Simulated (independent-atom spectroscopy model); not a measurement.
Simulated ion backscattering from a thin film (Rutherford cross sections with L'Ecuyer screening, mean atomic weights, no energy loss or resonances); ideal resolution, and atoms about as light as the ion give no peak. Conditions: 2 MeV ⁴He ions, scattering angle 170°.

Question: Which composition gives this spectrum?

| energy (keV) | relative intensity |
| --- | --- |
| 725 | 4.3 |
| 1808 | 77.0 |
| 1832 | 100.0 |

In this model the signal per atom, relative to the largest, is 0.0107 for the peak at 725, 0.770 for the peak at 1808, 1.00 for the peak at 1832.

A. GdTaO₄
B. GdTa₃O₉
C. GdTa₄O₁₂
D. Gd₃TaO₇

Answer: A. Assignments: 725 O, 1808 Gd, 1832 Ta. Intensity over signal per atom gives O 4.3/0.0107 ≈ 400, Gd 77.0/0.770 ≈ 100, Ta 100.0/1.00 ≈ 100, in the ratio 4 : 1 : 1.
